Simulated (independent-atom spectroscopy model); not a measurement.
# X-ray reflectivity of NiO / Si

Calculated: specular X-ray reflectivity by Parratt recursion with Névot-Croce roughness and Henke factors; no beam divergence or background; θ is the grazing angle of incidence, not 2θ. Photon energy 17479.3 eV; layers from the top.

```
layer  density (g/cm³)  thickness (nm)  roughness of its top (nm)
  NiO             6.26            5.12                       0.92
   Si             2.33       substrate                       0.58
```

| θ (°) | log₁₀ R |
| --- | --- |
| 0.1 | -0.03 |
| 0.15 | -0.52 |
| 0.2 | -0.93 |
| 0.25 | -1.39 |
| 0.3 | -1.93 |
| 0.35 | -2.63 |
| 0.4 | -3.77 |
| 0.45 | -4.52 |
| 0.5 | -3.77 |
| 0.55 | -3.71 |
| 0.6 | -3.86 |
| 0.65 | -4.16 |
| 0.7 | -4.59 |
| 0.75 | -5.13 |
| 0.8 | -5.58 |
| 0.85 | -5.65 |
| 0.9 | -5.67 |
| 0.95 | -5.79 |
| 1 | -6.00 |
| 1.05 | -6.27 |
| 1.1 | -6.57 |
| 1.15 | -6.85 |
| 1.2 | -7.09 |
| 1.25 | -7.31 |
| 1.3 | -7.54 |
| 1.35 | -7.78 |
| 1.4 | -8.03 |
| 1.45 | -8.30 |
| 1.5 | -8.57 |
| 1.55 | -8.84 |

The reflectivity stays below one half from 0.15° on. Away from its ends the grid shows 1 minimum deeper than 0.02 in log₁₀ R, and log₁₀ R is -8.8 at 1.55°.
